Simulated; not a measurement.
MoN:
```cif
data_Mo4N4
_chemical_formula_sum 'Mo4 N4'
_space_group_name_H-M_alt 'Fm-3m'
_space_group_IT_number 225
_space_group_name_Hall '-F 4 2 3'
_cell_length_a 4.29197
_cell_length_b 4.29197
_cell_length_c 4.29197
_cell_angle_alpha 90.000
_cell_angle_beta 90.000
_cell_angle_gamma 90.000
loop_
_atom_site_label
_atom_site_type_symbol
_atom_site_symmetry_multiplicity
_atom_site_Wyckoff_symbol
_atom_site_fract_x
_atom_site_fract_y
_atom_site_fract_z
_atom_site_occupancy
Mo1 Mo 4 a 0.00000 0.00000 0.00000 1
N1 N 4 b 0.50000 0.50000 0.50000 1
```
(The calculation used a cell of 2 atoms; values per cell refer to that cell.)

Relaxed with PBEsol in a plane-wave PAW code. Indices refer to the conventional cell of Fm-3m, a = 4.292 Å, b = 4.292 Å, c = 4.292 Å, α = 90.00°, β = 90.00°, γ = 90.00°.

Simulate the powder diffraction pattern (Co Kα, λ = 1.79026 Å; lines above 1 %) up to 2θ = 90°.

Simulated powder pattern, Co Kα, λ = 1.79026 Å (kinematic, ideal powder, no thermal factors, no anomalous dispersion; the 30 strongest lines at most, above 1 %, up to 2θ = 90°):

```
2θ (°)  d (Å)  I/Imax (%)    hkl
------  -----  ----------  -----
42.35   2.478         100  (111)
49.31   2.146          83  (200)
72.30   1.517          51  (220)
87.53   1.294          43  (311)
```

The workflow started from a Materials Project entry (that database holds measured and hypothetical structures alike); the Crystallography Open Database copy checked does not list it. COD files the formula under space group No. 186, so this cell is another polymorph or a model. Whether it is the stable phase at ambient conditions was not checked. Symmetry was held in the PBEsol relaxation. At this level the phase is mechanically unstable. The run is not spin-polarised.

Potentials: the earlier of the program's two PAW sets. The files were generated under PBE; for other functionals the program regenerates the frozen cores, and for LDA and PBEsol the local potential too.
